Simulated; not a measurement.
K₂NaInP₂:
```
K2NaInP2
1.0
   -3.31821     7.46301     3.31644
    3.31821    -7.46301     3.31644
    3.31821     7.46301    -3.31644
K Na In P
4 2 2 4
Direct
  0.82353   0.23882   0.06235
  0.17647   0.76118   0.93765
  0.67647   0.73882   0.41529
  0.32353   0.26118   0.58471
  0.25000   0.25000   0.00000
  0.75000   0.75000   0.00000
  0.75000   0.25000   0.50000
  0.25000   0.75000   0.50000
  0.59867   0.21563   0.81430
  0.40133   0.78437   0.18570
  0.90133   0.71563   0.61697
  0.09867   0.28437   0.38303
```

Relaxed with r²SCAN.

Give charges and volumes of the independent atoms from Bader basins, DFT-r²SCAN with PAW potentials.



```csv
atom,Bader charge (e),Bader volume (Å³)
K1,+0.77,24.1
Na5,+0.80,9.8
In7,+0.76,20.8
P9,-1.55,42.7
```

Space group Ibam. The first step of the workflow began from a Materials Project structure, measured or hypothetical; the Crystallography Open Database files this formula in space group No. 72, but the cells were not matched. Whether it is the stable phase at ambient conditions was not checked. The r²SCAN relaxation kept the symmetry of its start; its stability against distortions is not shown here.

Potentials: the later of the program's two PAW sets.
